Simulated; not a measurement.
TaS2:
```yaml
crystal:
  lattice:
    - [1.67035, 0.96437, 6.98750]
    - [-1.67035, 0.96437, 6.98750]
    - [0.00000, -1.92875, 6.98750]
  atoms:
    - { symbol: Ta, position: [0.16677, 0.16677, 0.16677] }
    - { symbol: S, position: [0.57467, 0.57467, 0.57467] }
    - { symbol: S, position: [0.42556, 0.42556, 0.42556] }
```

Relaxed with PBE. Special points in fractions of this cell's reciprocal vectors: Γ (0.000, 0.000, 0.000); T (0.500, 0.500, 0.500); H2 (0.821, 0.179, 0.500); H0 (0.500, -0.179, 0.179); L (0.500, 0.000, 0.000); S0 (0.340, -0.340, 0.000); S2 (0.660, 0.000, 0.340); F (0.500, 0.000, 0.500).

Task: List the band energies nearest the Fermi level at these points for DFT-PBE with PAW potentials.

Result: In eV from the Fermi level; about four levels below and three above (degenerate sets whole), none deeper than 8.9 eV; points with the same levels are listed once.

| k | below | above |
|---|---|---|
| Γ | -2.45 -2.45 -1.33 -1.33 -1.05 | 0.78 3.21 3.21 |
| T | -2.45 -2.45 -1.97 -1.32 -1.32 | 1.32 3.23 3.23 |
| H2 | -3.85 -3.47 -2.74 -1.76 | 0.65 2.36 4.20 |
| L | -2.92 -1.45 -1.27 -0.29 | 3.57 3.91 4.48 |
| S0 | -3.88 -3.48 -2.73 -1.77 | 0.66 2.33 4.20 |
| F | -2.90 -1.65 -1.31 -0.25 | 3.56 3.94 4.28 |

Space group R3m. The workflow started from a Materials Project entry (that database holds measured and hypothetical structures alike); the Crystallography Open Database copy checked does not list it. It is the 3R stacking of trigonal-prismatic layers, not the 2H polytype that is stable at ambient conditions nor the metastable octahedral 1T form. Symmetry was held in the PBE relaxation; whether a distortion lowers the energy is not shown. No spin polarisation was allowed. A crystal of weakly bound layers computed without a dispersion correction: the cell and the soft elastic constants depend strongly on that. With an odd number of electrons in the cell and no spin polarisation, the count alone makes it a metal. Spin–orbit coupling is left out wherever it is not named.

Potentials: the later of the program's two PAW sets.
